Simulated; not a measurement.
## Bi2S3, one structure, two calculations

Cell: an entry of the Crystallography Open Database (COD), its atoms then relaxed with PBE in this cell.

Space group Pnma (No. 62); a = 11.3160, b = 3.9709, c = 11.1780 Å.

```
site  Wyckoff  site symmetry       x       y       z
 Bi1       4c            .m.  0.4878  0.2500  0.3250
 Bi5       4c            .m.  0.3377  0.7500  0.0320
  S9       4c            .m.  0.2838  0.2500  0.1928
 S13       4c            .m.  0.5496  0.7500  0.1292
 S17       4c            .m.  0.3775  0.7500  0.4441
```

One atom of each set is listed.

First run. Method: Kohn–Sham DFT, PBE, plane waves and PAW, scalar-relativistic, 420 eV cutoff, Γ-centred 3×7×3 k-points, Fermi–Dirac smearing 0.02 eV.

```tsv
site	V_zz (10²¹ V/m²)	η
Bi1	7.18	0.89
Bi5	-18.54	0.09
S9	-2.52	0.33
S13	-4.12	0.96
S17	-8.71	0.11
```

Second run. The same atoms and settings, except that the cutoff is 350 eV.

Problem. What does the second run give?

Solution. 

```
site    V_zz     η  change of V_zz
 Bi1    7.16  0.89           -0.02
 Bi5  -18.51  0.09           +0.03
  S9   -2.52  0.33            0.00
 S13   -4.11  0.96           +0.01
 S17   -8.71  0.11            0.00
```

No V_zz moves by more than 0.03.

Spin–orbit coupling is left out, which by the program's warning shifts gradients at and beside heavy atoms such as Bi by some per cent, and by up to a factor of two.

Of two timed runs behind this (inputs of 20 atoms), the shorter needed 67 s of wall time and the longer 4.5 min, on 2 threads of Arm Neoverse N1. Launch command: `dft run input.yaml --threads 2 --pin off --max-ram 5120MiB --backend cpu --events-out ev --progress --plain --runs-dir out`. The hosts were shared, and the program was a development build.
